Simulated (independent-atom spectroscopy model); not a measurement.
# X-ray reflectivity of Nb₂O₅ / Ga₂O₃ / LiNbO₃ / SrTiO₃

Simulated: specular X-ray reflectivity by Parratt recursion with Névot-Croce roughness and Henke factors; no beam divergence or background; θ is the grazing angle of incidence, not 2θ. Photon energy 8047.8 eV; layers from the top.

| layer | density (g/cm³) | thickness (nm) | roughness of its top (nm) |
| --- | --- | --- | --- |
| Nb₂O₅ | 4.34 | 34.7 | 0.33 |
| Ga₂O₃ | 5.47 | 17.4 | 0.1 |
| LiNbO₃ | 3.97 | 1.98 | 0.2 |
| SrTiO₃ | 5.12 | substrate | 0.66 |

| θ (°) | log₁₀ R |
| --- | --- |
| 0.07 | -0.01 |
| 0.09 | -0.01 |
| 0.11 | -0.02 |
| 0.13 | -0.02 |
| 0.15 | -0.02 |
| 0.17 | -0.03 |
| 0.19 | -0.03 |
| 0.21 | -0.04 |
| 0.23 | -0.05 |
| 0.25 | -0.06 |
| 0.27 | -0.09 |
| 0.29 | -0.21 |
| 0.31 | -0.57 |
| 0.33 | -0.70 |
| 0.35 | -1.71 |
| 0.37 | -1.02 |
| 0.39 | -1.23 |
| 0.41 | -1.73 |
| 0.43 | -1.69 |
| 0.45 | -1.91 |
| 0.47 | -1.78 |
| 0.49 | -1.65 |
| 0.51 | -2.01 |
| 0.53 | -2.76 |
| 0.55 | -2.07 |
| 0.57 | -1.98 |
| 0.59 | -2.35 |
| 0.61 | -2.56 |
| 0.63 | -2.38 |
| 0.65 | -2.63 |
| 0.67 | -2.94 |
| 0.69 | -2.44 |
| 0.71 | -2.34 |
| 0.73 | -2.73 |
| 0.75 | -3.66 |
| 0.77 | -2.79 |
| 0.79 | -2.61 |
| 0.81 | -2.92 |
| 0.83 | -3.26 |
| 0.85 | -2.95 |

The reflectivity stays below one half from 0.31° on. Away from its ends the grid shows 8 minima deeper than 0.02 in log₁₀ R, and log₁₀ R is -3.0 at 0.85°.
